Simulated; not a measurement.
Data:

BaHfO$_{3}$:
Space group Pm-3m (No. 221); a = 4.1213 Å, b = 4.1213 Å, c = 4.1213 Å, α = 90.00°, β = 90.00°, γ = 90.00°

```tsv
atom	site	symmetry	x	y	z
Ba	1b	m-3m	0.5000	0.5000	0.5000
Hf	1a	m-3m	0.0000	0.0000	0.0000
O	3d	4/mm.m	0.0000	0.0000	0.5000
```

This is the LDA-relaxed structure.

Task: All from LDA (plane waves, PAW), unless another level is named. Predict the static dielectric constant ε0 (ions relaxed, cell fixed).

Result: 46.9.

Task: What about the Born charges (a third of the trace)?

Result: Ba +2.77, Hf +5.89, O -2.89 e.

Task: Give the electronic dielectric constant ε∞ (DFPT).

Result: 4.77.

The cell was relaxed with LDA under the symmetry of its start; phonons on a q-mesh show weakly imaginary modes. The run is not spin-polarised. Scalar-relativistic: spin–orbit coupling is off unless named, which matters more the heavier the elements.

Potentials: the later of the program's two PAW sets.
